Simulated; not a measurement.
TaTe (CsCl type), relaxed with r²SCAN (plane waves, PAW): a = 3.4046 Å, b = 3.4046 Å, c = 3.4046 Å, α = 90.00°, β = 90.00°, γ = 90.00°.

| Property | Result |
|---|---|
| ΔH_f (eV/atom) | 0.22 |
| B₀ by P(V) fit (GPa) | 153 |

Problem. The same phase is relaxed and computed with PBE in the same code. What are the cell and these values now?

Solution. a = b = c = 3.419 Å, α = β = γ = 90.00°.

ΔH_f (eV/atom): 0.21
B₀ by P(V) fit (GPa): 145

Typed or built starts, not in the databases checked: TaTe, CsCl type. All cells were relaxed under the symmetry of their starts (and spin orders); stability against distortions was not tested throughout. Rows with no word on spin ran without spin polarisation. Scalar-relativistic: spin–orbit coupling is off unless named, which matters more the heavier the elements.

Potentials: the earlier of the program's two PAW sets.

The program is a plane-wave DFT code.

Formation energies count from the lowest solids of the elements computed at the same level, not from gases.
